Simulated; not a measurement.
# PaGe2 (AlB2-type structure, lowered slightly to Cmmm when read at 0.01 Å)

Method: PBE+U (U_eff = 3 eV on Pa 5f), scalar-relativistic; collinear spin; PAW, 420 eV, Γ-centred 8×8×8 mesh, 0.05 eV Gaussian smearing. The datasets are the program's generated set soft_2.

```
Pa Ge
1.0
     4.41288    0.00532    0.00000
    -2.20183    3.82433    0.00000
     0.00000    0.00000    3.99790
Pa Ge
1 2
Direct
  0.00000 0.00000 0.00000
  0.33364 0.66636 0.50000
  0.66636 0.33364 0.50000
```

The structure was built from a prototype; whether the compound forms in it isn't claimed.

Magnetic state: ferromagnetic, site spin moments Pa 0.97 μB.

The cell is relaxed to zero pressure at this level.

Path: Γ–Y–C0 | Σ0–Γ–Z–A0 | E0–T–Y | Γ–S–R–Z–T, with Γ = (0.000, 0.000, 0.000), Y = (-0.500, 0.500, 0.000), C0 = (-0.334, 0.666, 0.000), Σ0 = (0.334, 0.334, 0.000), Z = (0.000, 0.000, 0.500), A0 = (0.334, 0.334, 0.500), E0 = (-0.334, 0.666, 0.500), T = (-0.500, 0.500, 0.500), S = (0.000, 0.500, 0.000), R = (0.000, 0.500, 0.500) in reciprocal vectors of the calculation's cell.

Q: Is it a metal or an insulator, and if it has a gap, where are the band edges on this path?

A: A metal: bands cross the Fermi level.

Levels between -5 and 3 eV from the Fermi level at the path's named points:
| point | spin | below E_F (eV) | above E_F (eV) |
| --- | --- | --- | --- |
| Γ | up | -3.79 -3.52 -3.52 -2.00 -1.70 -1.41 | 0.38 1.05 1.07 1.34 1.82 2.24 2.35 2.35 2.93 2.93 |
| Γ | down | -3.80 -3.49 -3.44 -1.50 -1.37 | 0.70 0.75 1.55 1.61 2.10 2.38 2.39 2.61 2.62 |
| Y | up | -3.42 -3.10 -2.07 -1.98 | 0.10 0.85 1.54 1.60 1.62 1.64 1.66 1.74 1.90 2.72 |
| Y | down | -3.37 -3.05 -2.07 | 0.30 1.23 1.77 1.82 1.85 1.96 2.00 2.17 2.20 2.23 2.95 |
| C0 and Σ0 | up | -2.12 -1.38 -1.32 -0.01 | 0.13 0.93 1.30 1.56 1.59 1.69 1.84 1.96 |
| C0 and Σ0 | down | -1.31 -1.25 | 0.17 0.24 0.55 1.81 1.85 1.86 1.99 2.21 2.31 2.83 |
| Z | up | -2.97 -2.49 -2.44 -1.58 -1.57 -1.50 | 0.06 0.14 0.15 1.18 1.57 1.58 1.93 2.20 |
| Z | down | -3.00 -2.45 -2.43 -1.49 -1.37 | 0.26 0.26 0.41 1.45 2.02 2.04 2.40 2.47 2.77 |
| A0 and E0 | up | -3.71 -2.69 -2.63 -1.81 | 0.34 0.53 0.97 1.30 1.43 1.70 2.08 2.19 2.40 |
| A0 and E0 | down | -3.69 -2.60 -2.53 | 0.63 0.64 1.07 1.58 1.91 1.98 2.18 2.58 2.58 2.88 |
| T | up | -4.51 -3.52 -2.27 -1.84 -0.31 | 1.23 1.31 1.40 1.43 1.70 1.80 2.92 |
| T | down | -4.44 -3.49 -2.22 -0.18 | 1.48 1.63 1.78 1.89 1.96 2.20 2.49 |
| S | up | -3.64 -3.11 -2.12 -1.53 | 0.18 1.06 1.31 1.41 1.51 1.63 1.70 1.72 1.93 2.72 |
| S | down | -3.33 -2.98 -2.03 | 0.36 1.38 1.57 1.77 1.82 1.82 1.84 2.00 2.09 2.68 2.96 |
| R | up | -4.49 -3.53 -2.38 -1.69 -0.24 | 1.00 1.27 1.35 1.46 1.71 1.96 2.98 |
| R | down | -4.47 -3.40 -2.25 -0.19 | 1.44 1.63 1.68 1.91 2.00 2.28 2.54 |

With a Hubbard U or exact exchange the result depends on the state in which the open shell ends, and a lower one can't be excluded. Spin–orbit coupling, which matters for such heavy elements, is left out. Site moments are of spin, integrated over atomic spheres. A U this large suits insulating oxides and halides; in metallic or weakly ionic compounds it tends to overlocalise the f shell and to swell the cell, often by several per cent. Moments, order and f weight that it makes in a metal aren't predictions. No antiparallel order was tried.

The run behind this (3 atoms in its input, 2 SCF iterations) took 2.6 min (wall time) on 2 threads (processor not recorded). The program was a development build.
